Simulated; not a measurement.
LiC (space group Immm)

```yaml
crystal:
  lattice:
    - [-1.80534, 2.41115, 2.67885]
    - [1.80534, -2.41115, 2.67885]
    - [1.80534, 2.41115, -2.67885]
  atoms:
    - { symbol: Li, position: [0.73872, 0.23872, 0.50000] }
    - { symbol: Li, position: [0.26128, 0.76128, 0.50000] }
    - { symbol: C, position: [0.87046, 0.00000, 0.87046] }
    - { symbol: C, position: [0.12954, 0.00000, 0.12954] }
```

The slice is a (010) plane (indices of the conventional cell) through the point (0.261, 0.761, 0.500) (fractional), spanned by u = [011] and v = [110] in vectors of this cell: u (3.61 Å) and v (5.36 Å, at 90° to u). It covers one period; positions are fractions (u, v).

Level of theory: r2SCAN (plane waves to 500 eV, PAW, scalar-relativistic). k mesh 11×11×11. Inside the PAW spheres the values are not all-electron values, and peaks at nuclei hang on which shells count as valence. LiC was relaxed with its symmetry unable to fall.

Q: Sketch the electrostatic potential energy of an electron, from the cell's mean on this plane as a map.

A: 
```
|xxxxxx0000335577889999999999887755330000xxxx|
|xxxxxx0000446677888899999988887766440000xxxx|
|00000000335566778877777777778877665533000000|
|00000033556677776655444444556677776655330000|
|33334455667777664411000000114466777766554433|
|55556677777766441100000000001144667777776655|
|66777777887766330000000000000033667788777777|
|77778888887755220000000000000022557788888877|
|77777788887766220000000000000022667788887777|
|66667777887766330000000000000033667788777766|
|55555566777766552200000000002255667777665555|
|11223355667777665533110011335566777766553322|
|00000022446677777766555555667777776644220000|
|xxxx00002255667788888888888888776655220000xx|
|xxxxxx0000446677889999999999887766440000xxxx|
|xxxxxx0000335577889999999999887755330000xxxx|
|xxxxxxxx003355778899999999998877553300xxxxxx|
|xxxxxx0000335577889999999999887755330000xxxx|
|xxxx00000044667788999999999988776644000000xx|
|00000000335577888899999999998888775533000000|
|00002244556677889999999999999988776655441100|
|44445555667788999999999999999999887766555544|
|66666677778888999999999999999999888877776666|
|77777777888899999999999999999999998888777777|
|77777777888899999999999999999999998888777777|
|55556677778888999999999999999999888877776655|
|33444455667788889999999999999988887766554444|
|00000033556677889999999999999988776655330000|
|00000000335566888899999999998888665533000000|
|xxxxxx0000446677889999999999887766440000xxxx|
|xxxxxx0000335577889999999999887755330000xxxx|
|xxxxxxxx003355778899999999998877553300xxxxxx|
```
Scale: ten equal steps from -3.00 (start of '0') to 5.89 (end of '9'), in the order '0123456789'. Values: electrostatic potential energy of an electron, from the cell's mean, in eV. The map has 22 points along u (two characters each, u = 0 at the left) and 32 along v (v = 0 in the bottom row). Points within 0.5 Å of a nucleus are blanked (x), as the pseudised field means little there. Values under -3 eV are set to -3. The zero, the cell's mean, hangs on the PAW cores.
